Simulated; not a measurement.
With PBEsol in a plane-wave PAW code, Te2Pd in the trigonal phase (P-3m1; Te on 2d, Pd on 1a) relaxes to a = 4.041 Å, c = 5.066 Å. Te has 3 nearest neighbours from 2.70 Å (trigonal pyramidal); Pd has 6 nearest neighbours from 2.70 Å (octahedral). Its formation energy from the elements is -367 meV/atom, with no fitted shifts.

Electronic character: metallic (no gap). Gap from PBEsol with spin–orbit coupling: none (metallic).

The bulk modulus is 66.1 GPa. The relaxed-ion elastic constants in GPa are C11 = 128, C12 = 54.2, C13 = 49.3, C14 = -14.2, C33 = 83.6, C44 = 34.1. The elastic constants imply a Debye temperature near 222 K. The highest mode at Γ lies at 184 cm⁻¹.

The first step of the workflow began from a Materials Project structure, measured or hypothetical; the Crystallography Open Database files this formula in space group No. 164, but the cells were not matched. Its standing as an ambient phase is unchecked. The cell was relaxed with PBEsol under the symmetry of its start; of distortions, only those at the zone centre were tested. The run is not spin-polarised. As this level gives no gap, shear constants depend on the k-mesh and smearing (Fermi–Dirac, 0.1 eV here). As this level gives no gap, phonon frequencies hold no LO–TO term and depend on the k-mesh and smearing (Fermi–Dirac, 0.1 eV here). The references are the lowest solids computed at this level, not always the standard phases. Scalar-relativistic: spin–orbit coupling is off unless named, which matters more the heavier the elements.

Potentials: the later of the program's two PAW sets.
